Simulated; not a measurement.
BP (zinc blende, F-43m) at seven volumes, DFT-LDA with PAW potentials, scaled uniformly. One row is withheld.

| V (Å³/atom) | P (GPa) |
|---|---|
| 10.301 | 19.74 |
| 10.641 | 12.19 |
| 10.981 | ? |
| 11.320 | -0.01 |
| 11.660 | -4.92 |
| 11.999 | -9.18 |
| 12.339 | -12.87 |

Q: Fit the shown pressures and predict the withheld one.

A: P = (3/2)B₀(x^(7/2) − x^(5/2))[1 + (3/4)(B′ − 4)(x − 1)] with x = (V₀/V)^(2/3). Least squares on the six rows gives V₀ = 11.320 Å³/atom, B₀ = 176 GPa, B′ = 3.75. At V = 10.981, x = 1.0205 and P = 5.66 GPa. The run itself gave 5.65 GPa.

The LDA relaxation kept the symmetry of its start; phonons on a q-mesh show no instability.

Potentials: the earlier of the program's two PAW sets. The files were generated under PBE; for other functionals the program regenerates the frozen cores, and for LDA and PBEsol the local potential too.
